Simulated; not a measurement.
With DFT-r²SCAN with PAW potentials, Y₂CN₂O₂ in the trigonal phase (P-3m1; Y on 2d, C on 1a, N on 2c, O on 2d) relaxes to a = 3.708 Å, c = 8.180 Å. C has 2 nearest neighbours from 1.23 Å (linear); O has 4 nearest neighbours from 2.22 Å (tetrahedral). Against the elements it lies at -2.39 eV/atom, with no fitted shifts.

The Kohn–Sham gap is 4.37 eV (smallest direct gap 4.38 eV). HSE06 on the same cell gives 5.21 eV. Gap from r²SCAN with spin–orbit coupling: 4.37 eV. Electrons at the band edge weigh 0.63, 0.63, 1.3 mₑ (principal values). The hole mass is 1.8, 2.7, 4.9 mₑ (principal values).

The bulk modulus is 1290 kbar. Bader charges are Y +2.22, C +1.76, N -1.67, O -1.43 e.

The first step of the workflow began from a Materials Project structure, measured or hypothetical; the Crystallography Open Database copy checked does not list it. Whether it is the stable phase at ambient conditions was not checked. The cell was relaxed with r²SCAN under the symmetry of its start; whether a distortion lowers the energy is not shown. The run is not spin-polarised. The references are the lowest solids computed at this level, not always the standard phases (solids in place of the gases). Scalar-relativistic: spin–orbit coupling is off unless named, which matters more the heavier the elements.

Potentials: the later of the program's two PAW sets.
